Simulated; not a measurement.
KHgAs:
Space group P6₃/mmc (No. 194); a = 4.610 Å, b = 4.610 Å, c = 10.247 Å, α = 90.00°, β = 90.00°, γ = 120.00°

```json
[
 {"atom": "As", "site": "2c", "symmetry": "-6m2", "x": "0.3333", "y": "0.6667", "z": "0.2500"},
 {"atom": "Hg", "site": "2d", "symmetry": "-6m2", "x": "0.6667", "y": "0.3333", "z": "0.2500"},
 {"atom": "K", "site": "2a", "symmetry": "-3m.", "x": "0.0000", "y": "0.0000", "z": "0.0000"}
]
```

Relaxed at zero pressure with PBE in a plane-wave PAW code.

The volume is lowered by 6 % and shape and atoms relax at that volume. What pressure results, and how do the axes share the change?

1.4 GPa; a -0.9 %, b -0.9 %, c -4.3 %; the energy rises by 8 meV/atom.

Give the new structure.


Space group P6₃/mmc (No. 194); a = b = 4.5700 Å, c = 9.8034 Å, α = β = 90.00°, γ = 120.00°

```json
[
 {"atom": "As", "site": "2c", "symmetry": "-6m2", "x": "0.3333", "y": "0.6667", "z": "0.2500"},
 {"atom": "Hg", "site": "2d", "symmetry": "-6m2", "x": "0.6667", "y": "0.3333", "z": "0.2500"},
 {"atom": "K", "site": "2a", "symmetry": "-3m.", "x": "0.0000", "y": "0.0000", "z": "0.0000"}
]
```

The phase is kept; no other phase was compared at this pressure.

Space group P6_3/mmc. The workflow started from an entry of the Crystallography Open Database (COD). Whether it is the stable phase at ambient conditions was not checked. The cell was relaxed with PBE under the symmetry of its start; its stability against distortions is not shown here. Scalar-relativistic: spin–orbit coupling is off unless named, which matters more the heavier the elements.

Potentials: the later of the program's two PAW sets.
